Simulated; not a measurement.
TaN in space group P-62m (No. 189; Ta on 1a, Ta on 2d, N on 3f) at seven volumes, the unnamed program at the r²SCAN level (PAW), shape and atoms relaxed at each. One row is withheld.

```
V (Å³/atom)  P (GPa)
-----------  -------
10.336         37.54
10.677             ?
11.017         10.59
11.358          0.00
11.699         -9.04
12.040        -16.75
12.380        -23.31
```

Fit the shown pressures and predict the withheld one.

P = (3/2)B₀(x^(7/2) − x^(5/2))[1 + (3/4)(B′ − 4)(x − 1)] with x = (V₀/V)^(2/3). Least squares on the six rows gives V₀ = 11.358 Å³/atom, B₀ = 325 GPa, B′ = 4.28. At V = 10.677, x = 1.0421 and P = 22.94 GPa. The run itself gave 23.00 GPa.

The first step of the workflow began from a Materials Project structure, measured or hypothetical; the Crystallography Open Database files this formula in space group No. 189, but the cells were not matched. This is the structure of ε-TaN, the phase usual at ambient conditions; rocksalt δ-TaN (space group No. 225) is a high-temperature phase. Symmetry was held in the r²SCAN relaxation; of distortions, only those at the zone centre were tested. The run is not spin-polarised. Scalar-relativistic: spin–orbit coupling is off unless named, which matters more the heavier the elements.

Potentials: the earlier of the program's two PAW sets.
